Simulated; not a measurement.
# How far is this Si2Ge3 from the hull?

All numbers below come from an electronic-structure code, DFT PBE, scalar-relativistic, plane waves, PAW. Settings: cutoff 420 eV, Γ-centred meshes spaced at most about 0.3 Å⁻¹, and about 0.25 Å⁻¹ or finer for metals (2π included), Gaussian smearing. No spin polarisation.

Formation energies are uncorrected and refer to the elements' standard structures at the same level.

These are static total energies at zero pressure.

The competitors are the elements and 3 reference phases of this chemical system (from databases or known types: Si7Ge, SiGe, SiGe2), relaxed at the same level; other known phases may be missing.

The candidate was reached from: Si and Ge ordered on fcc sites.

```cif
data_structure
_symmetry_space_group_name_H-M 'R-3m:H'
_symmetry_Int_Tables_number 166
_cell_length_a 2.9321
_cell_length_b 2.9321
_cell_length_c 35.7393
_cell_angle_alpha 90.000
_cell_angle_beta 90.000
_cell_angle_gamma 120.000
_cell_volume 266.09
loop_
_atom_site_label
_atom_site_type_symbol
_atom_site_symmetry_multiplicity
_atom_site_Wyckoff_symbol
_atom_site_fract_x
_atom_site_fract_y
_atom_site_fract_z
_atom_site_occupancy
Si1 Si 6 c 0.33333 0.66667 0.86162 1
Ge1 Ge 3 a 0.00000 0.00000 0.00000 1
Ge2 Ge 6 c 0.66667 0.33333 0.92745 1
```

Question: Is it stable, and against what?

Answer: Not stable. Its formation energy is 0.446 eV/atom. The lowest competing mixture at this composition is this:

| phase | space group | source | share of atoms | ΔE_f (eV/atom) |
| --- | --- | --- | --- | --- |
| Si | - | element | 0.4000 | -0.0007 |
| Ge | - | element | 0.6000 | -0.0032 |

The lowest database cells of Si (-0.0007) and Ge (-0.0032) lie slightly below the reference, hence the non-zero entries.

The mixture lies at -0.002 eV/atom, and the candidate lies 0.45 eV/atom above it. The candidate matches no cell in the subsets of the Crystallography Open Database and the Materials Project at hand. A phase this far over the hull is unlikely to be made.
